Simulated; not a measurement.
AlPd:
```xyz
2
Lattice="3.0417 0.0000 0.0000 0.0000 3.0417 0.0000 0.0000 0.0000 3.0417" Properties=species:S:1:pos:R:3 pbc="T T T"
Pd     0.0000     0.0000     0.0000
Al     1.5209     1.5209     1.5209
```

Relaxed with PBEsol. Special points in fractions of this cell's reciprocal vectors: Γ (0.000, 0.000, 0.000); X (0.000, 0.500, 0.000); M (0.500, 0.500, 0.000); R (0.500, 0.500, 0.500).

Question: List the band energies nearest the Fermi level at these points for plane-wave PAW PBEsol.

Answer: In eV from the Fermi level; about four levels below and three above (degenerate sets whole), none deeper than 8.9 eV; points with the same levels are listed once.

```csv
k,below,above
Γ,-5.25 -5.25 -2.83 -2.83 -2.83,4.53 4.53 4.53
X,-3.95 -3.95 -2.69 -1.05,6.68 9.30 9.30
M,-3.68 -3.68 -2.72 -2.72 -1.89,2.13 2.76 9.31
R,-6.03 -6.03 -6.03 -1.83 -1.83,1.35 2.33 2.33 2.33
```

Space group Pm-3m (CsCl type). The start of the workflow was typed in or built on a structure type; the Crystallography Open Database copy checked does not list it. Whether it is the stable phase at ambient conditions was not checked. The cell was relaxed with PBEsol under the symmetry of its start; its stability against distortions is not shown here. The run is not spin-polarised. Scalar-relativistic: spin–orbit coupling is off unless named, which matters more the heavier the elements.

Potentials: the earlier of the program's two PAW sets. The files were generated under PBE; for other functionals the program regenerates the frozen cores, and for LDA and PBEsol the local potential too.
